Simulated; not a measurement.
An input:

Input:
```yaml
crystal:
  lattice:
    - [0.0, 2.8725332632, 2.8725332632]
    - [2.8725332632, 0.0, 2.8725332632]
    - [2.8725332632, 2.8725332632, 0.0]
  atoms:
    - { symbol: Ga, position: [0.0, 0.0, 0.0] }
    - { symbol: As, position: [0.75, 0.75, 0.75] }
kpoints:
  mp_grid: { grid: [8, 8, 8] }
  band_path:
    path:
      - [[0.0, 0.0, 0.0], [0.5, 0.0, 0.5], [0.625, 0.25, 0.625]]  # Γ-X-U
      - [[0.375, 0.375, 0.75], [0.0, 0.0, 0.0], [0.5, 0.5, 0.5], [0.5, 0.25, 0.75], [0.5, 0.0, 0.5]]  # K-Γ-L-W-X
      - [VBM, CBM]
    npoints: 18
basis: { xc_grid: 2 }
hamiltonian:
  xc: pbe
  pseudopotentials: { paw: { folder: ./paw }, kind: paw }
scf:
  n_extra_bands: 8
  convergence: { dr2_threshold: 0.0000000001 }
  occupations: { method: fixed }
checkpoint: { write: static.run }
output:
  forces: true
  stress: true
  eigenvalues: true
  cutoff_correction: 700 eV
  dos:
    e_range: [-15.0, 12.0]
    de: 0.05
    nscf_kmesh: { grid: [13, 13, 13] }
    projected: { site_lists: { cell: [As, Ga] } }
```

Task: How many symmetry operations and irreducible k-points will the run report?

Result: 24 operations, 29 of 512 k-points.

Task: With a cutoff of 420 eV, how many plane waves at Γ?

Result: 941.

It took around 21 core-seconds (rough) on shared server cores.

Space group F-43m (zinc blende). Symmetry was held in the PBE relaxation.

Potentials: the earlier of the program's two PAW sets.

The program is a plane-wave DFT code.
